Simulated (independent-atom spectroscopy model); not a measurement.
**CeB₂Ru: ion backscattering**

Material: CeB₂Ru, density 8.435 g/cm³ (from a DFT-relaxed cell). Calculated for a thin film: kinematic factor at the mean atomic weight, Rutherford cross section in the laboratory frame with L'Ecuyer screening, area = atoms × cross section. Energy loss, isotope splitting and nuclear resonances are left out, resolution is ideal, and atoms about as light as the ion give no peak.

Input settings:

```yaml
task: "rbs"
elements: ["Ce", "B", "Ru"]
counts: [1, 2, 1]
density: 8.435   # g/cm^3
ion: "He"
ion_energy: 1.0   # MeV
scattering_angle: 170   # deg
```

Conditions: 1 MeV ⁴He ions, scattering angle 170°.

```
energy (keV)  assignment  relative intensity  kinematic factor  cross section (b/sr)
         214           B                 1.1            0.2136                0.0983
         854          Ru                57.9            0.8545                  10.0
         893          Ce               100.0            0.8928                  17.3
```

Question: How do the shares of the listed intensity compare with the atomic fractions?

Answer: Ce: 62.9 % of the intensity, 25.0 % of the atoms; Ru: 36.4 % of the intensity, 25.0 % of the atoms; B: 0.7 % of the intensity, 50.0 % of the atoms. The Rutherford cross section grows roughly as Z².
